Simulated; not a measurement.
According to the unnamed program at the LDA level (PAW), Li in the hcp (Mg type) structure (P6_3/mmc) relaxes to a = 2.991 Å, c = 4.895 Å. Li has 12 nearest neighbours from 2.99 Å (anticuboctahedral).

Electronic character: metallic (no gap).

The bulk modulus is 15.0 GPa. The relaxed-ion elastic constants in GPa are C11 = 23.2, C12 = 14.2, C13 = 7.4, C33 = 30.8, C44 = 5.2. The elastic constants imply a Debye temperature near 388 K. The highest mode at Γ lies at 329 cm^-1.

The first step of the workflow began from a Materials Project structure, measured or hypothetical; the Crystallography Open Database files this formula in space group No. 194, but the cells were not matched. It is not the phase usual at ambient conditions (space group No. 229). The LDA relaxation kept the symmetry of its start; whether a distortion lowers the energy is not shown. As this level gives no gap, shear constants depend on the k-mesh and smearing (Fermi–Dirac, 0.1 eV here). As this level gives no gap, phonon frequencies hold no LO–TO term and depend on the k-mesh and smearing (Fermi–Dirac, 0.1 eV here). Axis ratios of metals converge slowly with the k-mesh, so a and c are less sure than the volume.

Potentials: the earlier of the program's two PAW sets. The files were generated under PBE; for other functionals the program regenerates the frozen cores, and for LDA and PBEsol the local potential too.
